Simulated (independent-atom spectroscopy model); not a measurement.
## CaLu₂S₄: X-ray fluorescence

Material: CaLu₂S₄, density 5.47 g/cm³ (from a DFT-relaxed cell). Simulated primary fluorescence of a thick homogeneous sample (Sherman equation, xraylib cascade cross sections); no secondary enhancement or detector response. Only a fixed set of main lines is modelled (Kα, Kβ; from Sc Lℓ, Lη, Lα, Lβ1-4,6,15, Lγ1-3; from Gd Mα and Mβ, which are rough), and Siegbahn partners within 80 eV are merged at their weighted mean. Lines under 1 keV or 0.3 % are left out.

Conditions: 40 keV photons, incidence 90°, take-off 30° from the surface.

| energy (keV) | assignment | relative intensity | depth (μm) |
| --- | --- | --- | --- |
| 1.582 | Lu Mα1,2 | 2.8 | 0.79 |
| 1.633 | Lu Mβ | 0.41 | 0.39 |
| 3.690 | Ca Kα1,2 | 0.70 | 1.0 |
| 6.753 | Lu Lℓ | 3.3 | 4.2 |
| 7.650 | Lu Lα1,2 | 100.0 | 5.7 |
| 7.857 | Lu Lη | 1.9 | 6.1 |
| 8.607 | Lu Lβ4 | 28.1 | 7.7 |
| 8.709 | Lu Lβ1 | 92.8 | 8.0 |
| 8.738 | Lu Lβ6 | 1.5 | 8.0 |
| 8.847 | Lu Lβ3 | 39.4 | 8.3 |
| 9.048 | Lu Lβ2,15 | 26.3 | 8.8 |
| 10.144 | Lu Lγ1 | 11.5 | 5.5 |
| 10.490 | Lu Lγ2,3 | 9.5 | 4.6 |

The depth is the 1/e sampling depth of each line in this geometry.

Task: How do the shares of the listed intensity compare with the atomic fractions?

Result: Lu: 99.8 % of the intensity, 28.6 % of the atoms; Ca: 0.2 % of the intensity, 14.3 % of the atoms. Excitation, fluorescence yield and absorption in the matrix differ from line to line. No peak is listed for S (not excited, outside the range or under the cut).
